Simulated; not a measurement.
CaTiO₃:
```
CELL_PARAMETERS angstrom
      3.88216     0.00000     0.00000
      0.00000     3.88216     0.00000
      0.00000     0.00000     3.88216
ATOMIC_POSITIONS crystal
  Ca 0.00000 0.00000 0.00000
  Ti 0.50000 0.50000 0.50000
  O  0.00000 0.50000 0.50000
  O  0.50000 0.50000 0.00000
  O  0.50000 0.00000 0.50000
```

Relaxed with PBE.

Question: Give the Bader charges and basin volumes of the independent atoms, PBE (plane waves, PAW).

Answer: 

```json
[
 {"atom": "Ca1", "Bader charge (e)": "+1.61", "Bader volume (Å³)": "12.6"},
 {"atom": "Ti2", "Bader charge (e)": "+2.25", "Bader volume (Å³)": "6.7"},
 {"atom": "O3", "Bader charge (e)": "-1.29", "Bader volume (Å³)": "13.1"}
]
```

Space group Pm-3m (cubic perovskite). A made-up cell: these elements were put on the sites of a structure type; the Crystallography Open Database files this formula in space group No. 221, but the cells were not matched. Whether it is the stable phase at ambient conditions was not checked. Symmetry was held in the PBE relaxation. At this level the phase is dynamically unstable (imaginary phonons). The run is not spin-polarised.

Potentials: the later of the program's two PAW sets.
